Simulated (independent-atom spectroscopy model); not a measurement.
Line intensities are computed for a thin foil, without absorption or detector efficiency. Only a fixed set of main lines is modelled (Kα, Kβ; from Sc Lℓ, Lη, Lα, Lβ1-4,6,15, Lγ1-3; from Gd Mα and Mβ, which are rough), and Siegbahn partners within 80 eV are merged at their weighted mean. Lines under 0.5 % are left out. Conditions: 200 keV beam, spectrum up to 10 keV.

**Question.** Every element of the compound shows at least one peak. Which elements are present, and in what ratio?

| energy (keV) | relative intensity |
| --- | --- |
| 0.183 | 9.6 |
| 1.185 | 17.5 |
| 1.217 | 7.0 |
| 2.503 | 3.7 |
| 2.660 | 1.1 |
| 2.838 | 100.0 |
| 2.990 | 37.1 |
| 3.062 | 8.6 |
| 3.087 | 0.69 |
| 3.172 | 8.1 |
| 3.329 | 3.1 |
| 3.553 | 1.5 |
| 5.362 | 1.2 |
| 6.054 | 30.2 |
| 6.687 | 2.6 |
| 6.713 | 13.6 |
| 6.832 | 3.7 |
| 7.102 | 5.1 |
| 7.790 | 2.4 |
| 8.098 | 1.5 |

In this model the signal per atom, relative to the largest, is 0.287 for the peak at 0.183, 0.907 for the peak at 6.054, 1.00 for the peak at 2.838.

**Answer.** GdBPd₃. Assignments: 0.183 B Kα1,2, 1.185 Gd Mα1,2, 1.217 Gd Mβ, 2.503 Pd Lℓ, 2.660 Pd Lη, 2.838 Pd Lα1,2, 2.990 Pd Lβ1, 3.062 Pd Lβ3,4, 3.087 Pd Lβ6, 3.172 Pd Lβ2,15, 3.329 Pd Lγ1, 3.553 Pd Lγ2,3, 5.362 Gd Lℓ, 6.054 Gd Lα1,2, 6.687 Gd Lβ4, 6.713 Gd Lβ1, 6.832 Gd Lβ3, 7.102 Gd Lβ2,15, 7.790 Gd Lγ1, 8.098 Gd Lγ2,3. Intensity over signal per atom gives B 9.6/0.287 ≈ 33, Gd 30.2/0.907 ≈ 33, Pd 100.0/1.00 ≈ 100, in the ratio 1 : 1 : 3.
